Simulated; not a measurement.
GaN:
```
GaN
1.0
    0.00000     2.10995     2.10995
    2.10995     0.00000     2.10995
    2.10995     2.10995     0.00000
Ga N
1 1
Cartesian
  0.00000   0.00000   0.00000
  2.10995   2.10995   2.10995
```

Relaxed with PBEsol.

### Question
Decompose the optical modes at the zone centre into irreducible representations, and say which are infrared and Raman allowed.

### Answer
Point group m-3m: Γ_opt = T1u. Infrared: T1u. Raman: none.

### Question
Assign frequencies (DFPT, DFT-PBEsol with PAW potentials; without the LO–TO term).

### Answer
T1u 248 cm⁻¹.

Space group Fm-3m (rock salt). This is a known high-pressure phase of the composition, computed here at zero pressure and temperature. The cell was relaxed with PBEsol under the symmetry of its start; phonons on a q-mesh show no instability.

Potentials: the earlier of the program's two PAW sets. The files were generated under PBE; for other functionals the program regenerates the frozen cores, and for LDA and PBEsol the local potential too.
